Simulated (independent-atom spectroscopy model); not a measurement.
## X-ray reflectivity of IrO₂ / MgF₂ / SiO₂

Calculated: specular X-ray reflectivity by Parratt recursion with Névot-Croce roughness and Henke factors; no beam divergence or background; θ is the grazing angle of incidence, not 2θ. Photon energy 10000 eV; layers from the top.

```tsv
layer	density (g/cm³)	thickness (nm)	roughness of its top (nm)
IrO₂	10.42	3.21	0.41
MgF₂	2.83	9.11	0.96
SiO₂	2.2	substrate	0.87
```

(θ (°), log₁₀ R): (0.100, -0.02), (0.150, -0.03), (0.200, -0.20), (0.250, -0.46), (0.300, -0.74), (0.350, -0.95), (0.400, -1.10), (0.450, -1.25), (0.500, -1.43), (0.550, -1.64), (0.600, -1.85), (0.650, -2.03), (0.700, -2.20), (0.750, -2.38), (0.800, -2.59), (0.850, -2.82), (0.900, -3.04), (0.950, -3.23), (1.000, -3.37), (1.050, -3.52), (1.100, -3.66), (1.150, -3.78), (1.200, -3.85), (1.250, -3.91), (1.300, -3.97), (1.350, -4.04), (1.400, -4.13), (1.450, -4.21), (1.500, -4.29), (1.550, -4.37), (1.600, -4.46), (1.650, -4.56), (1.700, -4.66), (1.750, -4.75), (1.800, -4.84), (1.850, -4.94), (1.900, -5.03), (1.950, -5.12), (2.000, -5.22), (2.050, -5.31)

The reflectivity stays below one half from 0.25° on. Away from its ends the grid shows no minima deeper than 0.02 in log₁₀ R, and log₁₀ R is -5.3 at 2.05°.
